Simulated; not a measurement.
Question: Each is relaxed and computed with an electronic-structure code at the r²SCAN level (PAW). Which is the only metal?
A) AlN, P6_3mc (Pearson symbol hP12)
B) Si3N4, Fd-3m (Si on 16c, Si on 8b, N on 32e)
C) MgAlF5, Immm (Pearson symbol oI14)
D) Lu2AlSi2, Immm (Lu on 4j, Al on 2a, Si on 4h)

Answer: D, Lu2AlSi2, Immm (Lu on 4j, Al on 2a, Si on 4h). Lu2AlSi2: metal; MgAlF5: gap 7.92 eV (direct); AlN: gap 4.44 eV (indirect); Si3N4: gap 4.03 eV. Built on a structure type that need not be the filed one of that space group: AlN, P6_3mc (Pearson symbol hP12). Not the usual ambient phase: AlN, P6_3mc (Pearson symbol hP12); Si3N4, Fd-3m (the high-pressure spinel form). Standing as an ambient phase not checked: Lu2AlSi2, Immm (Lu on 4j, Al on 2a, Si on 4h); MgAlF5, Immm (Pearson symbol oI14). All cells were relaxed under the symmetry of their starts (and spin orders); stability against distortions was not tested throughout. Scalar-relativistic: spin–orbit coupling is off unless named, which matters more the heavier the elements.

Potentials: the later of the program's two PAW sets.
